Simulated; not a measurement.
Clusters are cut from relaxed bulk BP (P6_3mc, not its usual structure, 11.76 Å³/atom, gap on the mesh 1.08 eV) and relaxed in a periodic box with vacuum; the excess energy counts from that bulk. Caps count from half an H2 molecule.

Method: DFT PBE, scalar-relativistic, plane waves, PAW.

Cutoff 420 eV, Gaussian smearing of 0.05 eV, energies at zero smearing, symmetry of each start kept, no spin polarisation.

```csv
start,atoms,k mesh,excess energy (eV per host atom),gap on the mesh (eV),highest filled level or Fermi level under vacuum (eV)
"B2P2H10, sphere cut",14,1×1×1,0.149,5.34,6.62
"B3P3H14, sphere cut",20,1×1×1,0.347,3.47,5.84
"B4P4H16, sphere cut",24,1×1×1,0.115,4.27,6.15
```

Each run keeps its start's symmetry and one magnetic start, so lower states can exist.

Cost: 3 runs of about 9.9 core-minutes in all, on Intel Xeon Platinum 8488C (Sapphire Rapids) (shared hosts).